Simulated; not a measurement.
Al$_{2}$CdS$_{4}$:
```
CELL_PARAMETERS angstrom
     -2.81720     2.81720     5.13641
      2.81720    -2.81720     5.13641
      2.81720     2.81720    -5.13641
ATOMIC_POSITIONS crystal
  Al 0.50000 0.50000 0.00000
  Al 0.25000 0.75000 0.50000
  Cd 0.00000 0.00000 0.00000
  S  0.39756 0.85390 0.98381
  S  0.87009 0.41375 0.01619
  S  0.14610 0.12991 0.54366
  S  0.58625 0.60244 0.45634
```

Relaxed with PBE. Special points in fractions of this cell's reciprocal vectors: Γ (0.000, 0.000, 0.000); X (0.000, 0.000, 0.500); P (0.250, 0.250, 0.250); N (0.000, 0.500, 0.000); M (0.500, 0.500, -0.500); S (0.325, 0.675, -0.325); S0 (-0.325, 0.325, 0.325); R (-0.150, 0.150, 0.500); G (0.500, 0.500, -0.150).

Task: List the band energies nearest the valence-band maximum at these points for PBE (plane waves, PAW).

Result: In eV from the valence-band maximum; about four levels below and three above (degenerate sets whole), none deeper than 8.9 eV; points with the same levels are listed once.

```tsv
k	below	above
Γ	-1.12 -1.12 -0.12 -0.12 -0.09	2.70 3.59 4.80
X	-0.65 -0.28 -0.26 -0.01	3.39 4.62 4.88
P	-0.66 -0.51 -0.29 -0.13	3.67 4.62 4.74
N	-0.88 -0.78 -0.45 -0.10	4.47 5.04 5.24
M	-1.12 -1.12 -1.12 -1.10 -0.37 -0.37	3.84 3.84 3.85
S	-1.10 -0.83 -0.35 -0.04	4.20 4.54 4.69
R	-0.71 -0.36 -0.34 -0.12	3.67 4.76 5.14
```

Space group I-4. A made-up cell: these elements were put on the sites of a structure type; the Crystallography Open Database files this formula in space group No. 82, but the cells were not matched. Its standing as an ambient phase is unchecked. The cell was relaxed with PBE under the symmetry of its start; its stability against distortions is not shown here. Scalar-relativistic: spin–orbit coupling is off unless named, which matters more the heavier the elements.

Potentials: the later of the program's two PAW sets.
